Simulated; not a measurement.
Starting cell, PbI2 (CdI2 type):

```yaml
crystal:
  lattice:
    - [4.43893, 0.00000, 0.00000]
    - [-2.21946, 3.84423, 0.00000]
    - [0.00000, 0.00000, 6.74097]
  atoms:
    - { symbol: Pb, position: [0.00000, 0.00000, 0.00000] }
    - { symbol: I, position: [0.33333, 0.66667, 0.28027] }
    - { symbol: I, position: [0.66667, 0.33333, 0.71973] }
```

Two-dimensional scan of atom 3 (I, nearest neighbour Pb at 3.184 Å; its periodic images, 4.4 Å or more away, move with it): u runs along (1.000, 0.000, 0.000), v along (0.000, 0.000, 1.000) (Cartesian). Cell and other atoms are fixed.

Method: PBEsol-D3(BJ) (plane waves to 420 eV, PAW, scalar-relativistic). k mesh 7×7×4 (Γ-centred), Fermi-Dirac smearing 0.05 eV. Compression counts positive. PbI2 was relaxed with its symmetry unable to fall. Spin-orbit coupling is left out, though I and Pb are heavy.

Changes of P (GPa) from the point u = 0.000 Å, v = 0.000 Å when one coordinate moves alone (two changes are said to add if the coupling is within 5 % of the smaller one, nearly so within 20 %):

| point | change |
|---|---|
| u = 0.000 Å, v = -0.800 Å | -0.67 |
| u = 0.000 Å, v = -0.400 Å | -1.67 |
| u = -0.800 Å, v = 0.000 Å | 3.26 |
| u = -0.400 Å, v = 0.000 Å | 0.83 |
| u = 0.400 Å, v = 0.000 Å | 0.83 |
| u = 0.800 Å, v = 0.000 Å | 3.26 |
| u = 0.000 Å, v = 0.400 Å | 3.71 |
| u = 0.000 Å, v = 0.800 Å | 9.06 |

Question: What is the change at u = -0.800 Å, v = -0.400 Å, where both move, and how far is it from the sum?

Answer: The sum of the single changes is 3.26 + (-1.67) = 1.59; the calculation gives 0.43, so the coupling contributes -1.16 (over 20 % of the smaller single change, not additive).

(A displaced cell: forces are minus the slopes of the energy, force constants its curvatures, and phonons follow from these.)
